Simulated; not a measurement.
ZrO₂:
```cif
data_O8Zr4
_chemical_formula_sum 'Zr4 O8'
_space_group_name_H-M_alt 'P 1'
_space_group_IT_number 1
_cell_length_a 5.25661
_cell_length_b 5.05004
_cell_length_c 5.07030
_cell_angle_alpha 90.000
_cell_angle_beta 90.000
_cell_angle_gamma 90.000
loop_
_space_group_symop_operation_xyz
  'x, y, z'
loop_
_atom_site_label
_atom_site_type_symbol
_atom_site_fract_x
_atom_site_fract_y
_atom_site_fract_z
_atom_site_occupancy
Zr1 Zr 0.96865 0.73278 0.75268 1
Zr2 Zr 0.03135 0.26722 0.25268 1
Zr3 Zr 0.46865 0.26722 0.75268 1
Zr4 Zr 0.53135 0.73278 0.25268 1
O1 O 0.63284 0.92996 0.89133 1
O2 O 0.36716 0.07004 0.39133 1
O3 O 0.13284 0.07004 0.89133 1
O4 O 0.86716 0.92996 0.39133 1
O5 O 0.76795 0.46181 0.99999 1
O6 O 0.23205 0.53819 0.49999 1
O7 O 0.26795 0.53819 0.99999 1
O8 O 0.73205 0.46181 0.49999 1
```

Relaxed with PBEsol.

Problem. Give the optical modes at the zone centre with their infrared activity from DFPT, the unnamed program at the PBEsol level (PAW).

Solution. Transverse frequencies, without the LO–TO term; a row sums one degenerate level.

```csv
ω (cm⁻¹),degeneracy,IR ((D/Å)²/amu),activity,symmetry
124,1,7.77,IR,A1
166,1,0.00,IR-inactive,A2
166,1,0.08,IR,B1
183,1,0.00,IR-inactive,A2
183,1,4.09,IR,A1
184,1,7.28,IR,B2
192,1,0.00,IR-inactive,A2
230,1,33.82,IR,B2
252,1,26.80,IR,B1
292,1,0.49,IR,A1
293,1,3.62,IR,B1
300,1,0.00,IR-inactive,A2
304,1,7.10,IR,B2
322,1,52.83,IR,A1
330,1,9.12,IR,B2
338,1,28.71,IR,B1
352,1,0.42,IR,A1
371,1,4.48,IR,A1
387,1,49.97,IR,B1
388,1,0.00,IR-inactive,A2
389,1,56.19,IR,B2
443,1,37.24,IR,A1
457,1,3.87,IR,B1
461,1,0.00,IR-inactive,A2
498,1,12.41,IR,B2
530,1,0.10,IR,B2
554,1,0.00,IR-inactive,A2
560,1,1.87,IR,A1
604,1,3.88,IR,B1
624,1,0.00,IR-inactive,A2
655,1,0.00,IR-inactive,A2
667,1,0.78,IR,B1
711,1,9.85,IR,B2
```

Problem. How high does the top mode go among those that the LO–TO term moves?

Solution. 708 cm⁻¹ for q along x, 779 cm⁻¹ for q along y, 680 cm⁻¹ for q along z.

Space group Pca2_1. The cell was relaxed with PBEsol under the symmetry of its start. The run is not spin-polarised.

Potentials: the later of the program's two PAW sets.
